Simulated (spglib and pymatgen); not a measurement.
# NaMgF₃: a form to analyse

Space group Pm-3m (No. 221); a = b = c = 3.9508 Å, α = β = γ = 90.00°

| atom | site | symmetry | x | y | z |
|---|---|---|---|---|---|
| Na | 1a | m-3m | 0.0000 | 0.0000 | 0.0000 |
| Mg | 1b | m-3m | 0.5000 | 0.5000 | 0.5000 |
| F | 3c | 4/mm.m | 0.0000 | 0.5000 | 0.5000 |

Problem. List the strongest reflections for neutron radiation (λ = 1.5401 Å).

Solution. Simulated powder pattern, neutron, λ = 1.5401 Å (kinematic, ideal powder, no thermal factors, coherent scattering alone; the 30 strongest lines at most, above 1 %, up to 2θ = 90°):

| 2θ (°) | d (Å) | I/Imax (%) | hkl |
|---|---|---|---|
| 22.48 | 3.951 | 28 | (100) |
| 32.00 | 2.794 | 5.8 | (110) |
| 39.46 | 2.281 | 54 | (111) |
| 45.89 | 1.975 | 91 | (200) |
| 51.68 | 1.767 | 24 | (210) |
| 57.03 | 1.613 | 4.2 | (211) |
| 66.91 | 1.397 | 100 | (220) |
| 71.57 | 1.317 | 19 | (221)+(300) |
| 76.10 | 1.249 | 2.8 | (310) |
| 80.55 | 1.191 | 55 | (311) |
| 84.94 | 1.141 | 50 | (222) |
| 89.30 | 1.096 | 12 | (320) |

Coordinates from mp-560399 of the Materials Project (computed, not measured). Worked out with spglib and pymatgen to 0.01 Å.
